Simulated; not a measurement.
NbSi2:
```cif
data_Nb3Si6
_chemical_formula_sum 'Nb3 Si6'
_space_group_name_H-M_alt 'P 1'
_space_group_IT_number 1
_cell_length_a 4.81286
_cell_length_b 4.81286
_cell_length_c 6.61235
_cell_angle_alpha 90.000
_cell_angle_beta 90.000
_cell_angle_gamma 120.000
loop_
_space_group_symop_operation_xyz
  'x, y, z'
loop_
_atom_site_label
_atom_site_type_symbol
_atom_site_fract_x
_atom_site_fract_y
_atom_site_fract_z
_atom_site_occupancy
Nb1 Nb 0.50000 0.50000 0.66667 1
Nb2 Nb 0.00000 0.50000 0.33333 1
Nb3 Nb 0.50000 0.00000 0.00000 1
Si1 Si 0.68183 0.84092 0.33333 1
Si2 Si 0.84092 0.68183 0.00000 1
Si3 Si 0.15908 0.84092 0.66667 1
Si4 Si 0.31817 0.15908 0.33333 1
Si5 Si 0.15908 0.31817 0.00000 1
Si6 Si 0.84092 0.15908 0.66667 1
```

This is the PBE-relaxed structure.

Question: All from PBE (plane waves, PAW), unless another level is named. Estimate the electronic character.

Answer: metallic (no gap).

Question: And the formation energy from the elements (no fitted shifts)?

Answer: -558 meV/atom.

Question: Next, the density of states at the Fermi level?

Answer: 0.39 states/eV per atom (mean over ±0.08 eV).

Space group P6_422. The first step of the workflow began from a Materials Project structure, measured or hypothetical; the Crystallography Open Database files this formula in space group No. 181, but the cells were not matched. Whether it is the stable phase at ambient conditions was not checked. The PBE relaxation kept the symmetry of its start; whether a distortion lowers the energy is not shown. No spin polarisation was allowed. The references are the lowest solids computed at this level, not always the standard phases. Spin–orbit coupling is left out wherever it is not named.

Potentials: the earlier of the program's two PAW sets.
